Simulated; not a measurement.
## Profile along the Nb–O line in KNbO3 (cubic perovskite)

KNbO₃ (cubic perovskite)

```cif
data_KNbO3
_chemical_formula_sum 'K1 Nb1 O3'
_space_group_name_H-M_alt 'Pm-3m'
_space_group_IT_number 221
_space_group_name_Hall '-P 4 2 3'
_cell_length_a 3.99619
_cell_length_b 3.99619
_cell_length_c 3.99619
_cell_angle_alpha 90.000
_cell_angle_beta 90.000
_cell_angle_gamma 90.000
loop_
_atom_site_label
_atom_site_type_symbol
_atom_site_symmetry_multiplicity
_atom_site_Wyckoff_symbol
_atom_site_fract_x
_atom_site_fract_y
_atom_site_fract_z
_atom_site_occupancy
K1 K 1 a 0.00000 0.00000 0.00000 1
Nb1 Nb 1 b 0.50000 0.50000 0.50000 1
O1 O 3 c 0.00000 0.50000 0.50000 1
```

Fields along a shortest Nb–O line of a {100} plane (2.00 Å), from Nb to O, interpolated on the slice's grid (step about 0.1 Å). These are r2SCAN (plane waves to 500 eV, PAW, scalar-relativistic) values and carry that method's errors. k mesh 8×8×8. Near the nuclei the fields are pseudised (PAW); where an atom keeps semicore shells as valence, they peak there. KNbO3 is run without spin polarisation. KNbO3 was relaxed with its symmetry unable to fall. This is a high-temperature form of KNbO3.

| distance from Nb (Å) | valence electron density (e/Å³) | electron localisation function | density of the highest valence band (e/Å³) | density of the lowest conduction band (e/Å³) |
|---|---|---|---|---|
| 0.00 | 4.07 | x | 0.000 | 0.000 |
| 0.20 | 4.80 | x | 0.003 | 0.001 |
| 0.40 | 5.08 | x | 0.005 | 0.002 |
| 0.60 | 3.45 | 0.78 | 0.002 | 0.002 |
| 0.80 | 1.61 | 0.52 | 0.001 | 0.001 |
| 1.00 | 0.85 | 0.22 | 0.007 | 0.001 |
| 1.20 | 1.05 | 0.55 | 0.019 | 0.001 |
| 1.40 | 2.16 | 0.81 | 0.043 | 0.002 |
| 1.60 | 4.56 | x | 0.060 | 0.004 |
| 1.80 | 6.85 | x | 0.031 | 0.003 |
| 2.00 | 7.61 | x | 0.001 | 0.002 |

x: too close to a nucleus for the ELF to mean much. Band densities are of whole bands, smooth part only.

Density on the Nb–O line (2.00 Å) at its density minimum, 1.1 Å from Nb: 0.83 e/Å³. ELF at that point: 0.2. Element round which the density of the highest valence band (whole band, smooth part) is largest on this plane: O.
